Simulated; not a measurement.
Relaxed-ion elastic tensor of Li2Te (anti-fluorite, space group No. 225) in GPa (Voigt order), PBEsol (plane waves, PAW); density 3.51 g/cm³, 22.30 Å³ per atom.

```
48.1  16.8  16.8   0.0   0.0   0.0
16.8  48.1  16.8   0.0   0.0   0.0
16.8  16.8  48.1   0.0   0.0   0.0
 0.0   0.0   0.0  21.3   0.0   0.0
 0.0   0.0   0.0   0.0  21.3   0.0
 0.0   0.0   0.0   0.0   0.0  21.3
```

**Question.** Is the crystal mechanically stable?

**Answer.** Yes: the smallest eigenvalue of C is 21.3 GPa.

**Question.** Work out the Voigt, Reuss and Hill averages.

**Answer.** K_V = 27.2, K_R = 27.2, K_H = 27.2; G_V = 19.0, G_R = 18.6, G_H = 18.8 GPa.

**Question.** Give Young's modulus, Poisson's ratio, Pugh's ratio and the universal anisotropy index.

**Answer.** E = 9KG/(3K + G) = 45.9 GPa; ν = 0.22; K/G = 1.45 (brittle by the Pugh limit of 1.75); A_U = 5G_V/G_R + K_V/K_R − 6 = 0.12.

**Question.** Estimate the sound speeds and the Debye temperature.

**Answer.** v_l = √((K + 4G/3)/ρ) = 3860 m/s, v_t = √(G/ρ) = 2320 m/s, mean 2560 m/s; Θ = (h/k)(3n/4πV)^(1/3) v_m = 271 K.

**Question.** Give the Zener ratio and Young's modulus along [100], [110] and [111].

**Answer.** A = 2C44/(C11 − C12) = 1.36; 1/E = S11 − 2(S11 − S12 − S44/2)Γ with Γ = 0, 1/4, 1/3 gives 39.3, 47.3, 50.7 GPa.

Space group Fm-3m (anti-fluorite). Symmetry was held in the PBEsol relaxation; of distortions, only those at the zone centre were tested. Spin–orbit coupling is left out wherever it is not named.

Potentials: the later of the program's two PAW sets.
